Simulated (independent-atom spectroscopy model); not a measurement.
**X-ray reflectivity of Ta / SiC**

Simulated: specular X-ray reflectivity by Parratt recursion with Névot-Croce roughness and Henke factors; no beam divergence or background; θ is the grazing angle of incidence, not 2θ. Photon energy 6930.3 eV; layers from the top.

| layer | density (g/cm³) | thickness (nm) | roughness of its top (nm) |
| --- | --- | --- | --- |
| Ta | 14.96 | 4.62 | 0.67 |
| SiC | 3.21 | substrate | 0.7 |

(θ (°), log₁₀ R): (0.100, -0.02), (0.150, -0.03), (0.200, -0.04), (0.250, -0.05), (0.300, -0.08), (0.350, -0.17), (0.400, -0.25), (0.450, -0.33), (0.500, -0.42), (0.550, -0.52), (0.600, -0.64), (0.650, -0.76), (0.700, -0.90), (0.750, -1.06), (0.800, -1.22), (0.850, -1.41), (0.900, -1.61), (0.950, -1.83), (1.000, -2.08), (1.050, -2.36), (1.100, -2.68), (1.150, -3.06), (1.200, -3.50), (1.250, -3.82), (1.300, -3.75), (1.350, -3.55), (1.400, -3.41), (1.450, -3.32), (1.500, -3.29), (1.550, -3.29), (1.600, -3.32), (1.650, -3.37), (1.700, -3.44), (1.750, -3.53), (1.800, -3.64), (1.850, -3.77), (1.900, -3.91), (1.950, -4.08), (2.000, -4.27), (2.050, -4.49), (2.100, -4.74), (2.150, -5.03), (2.200, -5.36), (2.250, -5.70), (2.300, -5.90), (2.350, -5.87), (2.400, -5.74), (2.450, -5.64), (2.500, -5.58), (2.550, -5.56)

The reflectivity stays below one half from 0.45° on. Away from its ends the grid shows 2 minima deeper than 0.02 in log₁₀ R, and log₁₀ R is -5.6 at 2.55°.
